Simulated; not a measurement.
SrCl2:
```
CELL_PARAMETERS angstrom
      0.00000     3.52048     3.52048
      3.52048     0.00000     3.52048
      3.52048     3.52048     0.00000
ATOMIC_POSITIONS crystal
  Sr 0.00000 0.00000 0.00000
  Cl 0.25000 0.25000 0.25000
  Cl 0.75000 0.75000 0.75000
```

Relaxed with PBE.

Give charges and volumes of the independent atoms from Bader basins, plane-wave PAW PBE.



| atom | Bader charge (e) | Bader volume (Å³) |
|---|---|---|
| Sr1 | +1.63 | 19.4 |
| Cl2 | -0.81 | 32.5 |

The basins as integrated (one Sr, two Cl) do not quite fill the 87.3 Å³ cell: a small part of it is assigned to no atom.

Space group Fm-3m (fluorite). The cell was relaxed with PBE under the symmetry of its start; phonons on a q-mesh show no instability.

Potentials: the later of the program's two PAW sets.
